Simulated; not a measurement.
InP:
Space group P6₃mc (No. 186); a = b = 4.149 Å, c = 6.809 Å, α = β = 90.00°, γ = 120.00°

```csv
atom,site,symmetry,x,y,z
In,2b,3m.,0.3333,0.6667,0.0002
P,2b,3m.,0.3333,0.6667,0.3748
```

Relaxed at zero pressure with the unnamed program at the PBEsol level (PAW).

Q: The volume is raised by 6 % and shape and atoms relax at that volume. What pressure results, and how do the axes share the change?

A: -3.4 GPa; a 2.0 %, b 2.0 %, c 1.9 %; the energy rises by 17 meV/atom.

Q: The gap sampled on the k-mesh is 0.64 eV before. And after?

A: 0.32 eV.

Q: Give the new structure.

A: 
Space group P6₃mc (No. 186); a = b = 4.232 Å, c = 6.935 Å, α = β = 90.00°, γ = 120.00°

| atom | site | symmetry | x | y | z |
|---|---|---|---|---|---|
| In | 2b | 3m. | 0.6667 | 0.3333 | 0.4999 |
| P | 2b | 3m. | 0.3333 | 0.6667 | 0.3751 |

The phase is kept; no other phase was compared at this pressure.

Space group P6_3mc (wurtzite). The first step of the workflow began from a Materials Project structure, measured or hypothetical; the Crystallography Open Database copy checked does not list it. It is not the phase usual at ambient conditions (space group No. 216). The PBEsol relaxation kept the symmetry of its start; whether a distortion lowers the energy is not shown. Spin–orbit coupling is left out wherever it is not named.

Potentials: the later of the program's two PAW sets.
